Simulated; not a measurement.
An unnamed-code run. Input:

Unnamed-code input:
```yaml
crystal:
  lattice:
    - [4.24688, 0.0, 0.0]
    - [0.0, 4.24688, 0.0]
    - [0.0, 0.0, 7.18989]
  atoms:
    - { symbol: La, position: [0.0, 0.5, 0.31342] }
    - { symbol: La, position: [0.5, 0.0, 0.68658] }
    - { symbol: Si, position: [0.0, 0.5, 0.83727] }
    - { symbol: Si, position: [0.5, 0.0, 0.16273] }
    - { symbol: Ru, position: [0.0, 0.0, 0.0] }
    - { symbol: Ru, position: [0.5, 0.5, 0.0] }
kpoints:
  mp_grid: { grid: [10, 10, 6] }
hamiltonian:
  xc: r2scan
  pseudopotentials: { paw: { folder: ./paw }, kind: paw }
scf:
  occupations: { method: gaussian, width: 0.05 }
relax:
  f_tol: 0.01
  max_steps: 60
  cell: { stress_tol: 0.008 }
output: { eigenvalues: true }
```

Output (shortened):

```
Relaxation: its limit of steps is 60 (relax.max_steps)
Pseudopotentials: kind: paw
Pseudopotential: La, paw, valence charge 11
Pseudopotential: Si, paw, valence charge 4
Pseudopotential: Ru, paw, valence charge 16
Functional definition: r2SCAN
Crystal: 6 atoms, lattice volume = 129.677 Å³
Basis set: ecut = 500 eV, 3291 PW (Γ), exchange–correlation on 128×128×216 points (64 copies of the dense FFT grid, shifted against one another)
Bands: 38, of which v1, the nominal top of the filled ones, is band 31 counted from 1 (30 counted from 0)
Symmetry: 16 space group operations
Space group: P4/nmm (ITA 129), of the structure as read, at distance tolerance 5.1e-5 Å
k-points: 84 of 600
PAW frozen core: La, regenerated for the run's functional
PAW frozen core: Si, regenerated for the run's functional
PAW frozen core: Ru, regenerated for the run's functional
Initial density: superposition of atomic densities (chi_scale 0.1, normalization cell, long waves kept (reshape's long-wave potential 0.10 eV rms))
Initial wavefunctions: pseudopotential atomic-orbital guess
Eigensolver: davidson
Functional: x = r2scan, c = r2scan; τ floored in thin density (d = 2e-4 eV/Å³)
all-band conjugate gradients solve this SCF's bands
the search or the solves at the SCF's close seem to have found levels that the self-consistency loop had missed (the run counts 1) …
SCF 1 converged in 13 iterations: F = -25594.440443 eV  dr2 = 2.28e-8
relax step   1: F+E_penalty+E_count = -25594.44044268 eV  Δ(F+E_penalty+E_count) = +0.000e0 eV  max|allowed force component| = 1.279e-2 eV/Å  Δτ_max = 0.0000 Å  P = +0.023 GPa  Ω = 129.677 Å³  (13 SCF iters, dr2 threshold 1.00e-7 eV, accepted)
density extrapolation: transplant  |δρ|_rms = 4.613e-2 e/Å³  SAD shift = 3.139e-3 e/Å³
Crystal: 6 atoms, lattice volume = 129.861 Å³
Basis set: ecut = 500 eV, 3299 PW (Γ), exchange–correlation on 128×128×216 points (64 copies of the dense FFT grid, shifted against one another)
Initial density: handed on by an earlier stage of this run
Initial wavefunctions: those handed on with the density
SCF 2 converged in 7 iterations: F = -25594.440451 eV  dr2 = 2.99e-9
relax step   2: F+E_penalty+E_count = -25594.44045135 eV  Δ(F+E_penalty+E_count) = -8.677e-6 eV  max|allowed force component| = 1.805e-2 eV/Å  Δτ_max = 0.0061 Å  P = +0.036 GPa  Ω = 129.861 Å³  energy of the carried Pulay correction = -3.416e-5 eV  (7 SCF …
density extrapolation: transplant  |δρ|_rms = 4.612e-2 e/Å³  SAD shift = 1.235e-3 e/Å³
Crystal: 6 atoms, lattice volume = 129.815 Å³
SCF 3 converged in 6 iterations: F = -25594.440504 eV  dr2 = 1.73e-8
relax step   3: F+E_penalty+E_count = -25594.44050371 eV  Δ(F+E_penalty+E_count) = -5.236e-5 eV  max|allowed force component| = 1.725e-3 eV/Å  Δτ_max = 0.0027 Å  P = +0.003 GPa  Ω = 129.815 Å³  energy of the carried Pulay correction = -2.571e-5 eV  (6 SCF …
Crystal: 6 atoms, lattice volume = 129.815 Å³
Initial wavefunctions: pseudopotential atomic-orbital guess (no wavefunctions were taken with the density)
SCF 4 converged in 8 iterations: F = -25594.440528 eV  dr2 = 6.29e-13
relax step   4: F+E_penalty+E_count = -25594.44052809 eV  Δ(F+E_penalty+E_count) = -2.438e-5 eV  max|allowed force component| = 1.753e-3 eV/Å  Δτ_max = 0.0000 Å  P = +0.003 GPa  Ω = 129.815 Å³  stress off target by 6.22e-3 GPa  SCF on the basis re-selected at …
SCF converged after 8 iterations
Free energy (F): -25594.440528 eV
Harris-Foulkes:  -25594.440528 eV  (|F-HF|=1.09e-11)
Internal energy: -25594.432611 eV  (E = F + TS)
E sigma→0 (E₀):  -25594.436570 eV
Entropy (-TS):   -0.007917 eV (-1.319 meV/atom)
Fermi energy:    13.227478 eV
--- Per-component energies (eV) ---
  E_band       = -437.116000
  E_kinetic    = 1382.548112
  E_local      = -6458.145681  (includes V_loc(G=0)·N_el)
  E_nonlocal   = 1044.554001
  E_hartree    = 2590.218314
  E_xc         = -705.578273
  E_vxc        = -900.782943  (∫ρ·V_xc dr)
  E_paw        = -18955.640768  (= ΣΔE_a)
  E_vpaw       = -741.025578  (= ΣTr[D̂ρ^β])
  E_aug_tail   = 0.001310  (compensation charges beyond the density's cutoff)
  E_vtau       = 55.298119  (kinetic-family band-sum trace: ∫τ·v_τ [+ j·A + Jᵃ·Aᵃ] dr)
  E_ewald      = -4491.751302
  E_core_change = -0.638325  (= ΣΔE_core)
  E_smearing   = -0.007917  (= −TS)
  E_closure    =  0.000000  (closes the sum)
  Σ components = -25594.440528   (vs F -25594.440528, Δ=0.00e0)
--- Forces (eV/Å), atoms counted from 1 ---
  atom   1  La     0.00000000     0.00000000     0.00088956
  atom   2  La     0.00000000     0.00000000    -0.00088956
  atom   3  Si     0.00000000     0.00000000     0.00175345
  atom   4  Si     0.00000000     0.00000000    -0.00175345
  atom   5  Ru     0.00000000     0.00000000     0.00000000
  atom   6  Ru     0.00000000     0.00000000     0.00000000
  max |Σ_I F_I| component: 2.17e-19 eV/Å
--- Stress (GPa, compression-positive) ---
        0.001776       0.000000       0.000000
        0.000000       0.001776       0.000000
        0.000000       0.000000       0.006219
  P = ⅓ Tr σ = 0.0033 GPa (0.033 kbar)
  The stress holds the Pulay correction. Without it, at fixed plane waves, as pw.x and ABINIT print it: P = -0.0265 GPa
  The stress includes an estimate of the error left by incomplete SCF convergence (largest component 0.0000 GPa).
--- Band table (eV; the first three rows and the last of 84) ---
  k-point 0: bands = ["-61.1201", "-61.0865", "-30.5334", "-30.5334", "-30.3409", "-30.3409", "-30.2965", "-30.2461", "-20.4144", "-20.3460", "-4.0159", "-3.7314", "-3.7314", "-3.6315", "-3.5844", "-3.5844", "3.6258", "4.7285", "8.3980", "9.1298", "9.1298", …
  k-point 1: bands = ["-61.1201", "-61.0865", "-30.5334", "-30.5334", "-30.3409", "-30.3409", "-30.2965", "-30.2461", "-20.4126", "-20.3478", "-3.9983", "-3.7352", "-3.7352", "-3.6549", "-3.5804", "-3.5804", "3.6832", "4.7372", "8.3557", "9.1310", "9.1310", …
  k-point 2: bands = ["-61.1201", "-61.0865", "-30.5334", "-30.5334", "-30.3409", "-30.3409", "-30.2965", "-30.2461", "-20.4086", "-20.3519", "-3.9536", "-3.7423", "-3.7423", "-3.7113", "-3.5731", "-3.5731", "3.8078", "4.7482", "8.2964", "8.7700", "9.1334", …
  k-point 83: bands = ["-61.1031", "-61.1031", "-30.5631", "-30.5631", "-30.3204", "-30.3204", "-30.2696", "-30.2696", "-20.3464", "-20.3464", "-4.0164", "-4.0164", "-3.8148", "-3.8148", "-3.7419", "-3.7419", "5.0869", "5.0869", "8.0446", "8.0446", "10.3927", …
  band table: 38 of 38 bands, residual norms ≤ 1.0e-3 eV
--- Relaxed structure (3 steps of the walk, 3 accepted, 1 SCFs on fresh bases) ---
  F+E_penalty+E_count = -25594.44052809 eV   max|allowed force component| = 1.753e-3 eV/Å   (the final SCF, on the basis selected at the relaxed cell)
to start a new deck from the relaxed geometry:
  cell:  # Å, volume = 129.8152 Å³
    - [4.24615796939506, 0.0, 0.0]
    - [0.0, 4.24615796939506, 0.0]
    - [0.0, 0.0, 7.200012838343036]
  atoms:
    - { symbol: La, position: [0.0, 0.5, 0.3129454823608593] }
    - { symbol: La, position: [0.5, 0.0, 0.6870545176391408] }
    - { symbol: Si, position: [0.0, 0.5, 0.8373044397561759] }
    - { symbol: Si, position: [0.5, 0.0, 0.16269556024382414] }
    - { symbol: Ru, position: [0.0, 0.0, 0.0] }
    - { symbol: Ru, position: [0.5, 0.5, 0.0] }
```

Cost: roughly 4 core-minutes on shared cores.

The first step of the workflow began from a Materials Project structure, measured or hypothetical; the Crystallography Open Database files this formula in space group No. 129, but the cells were not matched. Its standing as an ambient phase is unchecked. The cell was relaxed with r²SCAN under the symmetry of its start; its stability against distortions is not shown here. No spin polarisation was allowed. Spin–orbit coupling is left out wherever it is not named.

Potentials: the earlier of the program's two PAW sets. The files were generated under PBE; for other functionals the program regenerates the frozen cores, and for LDA and PBEsol the local potential too.

The unnamed code is a plane-wave DFT program.
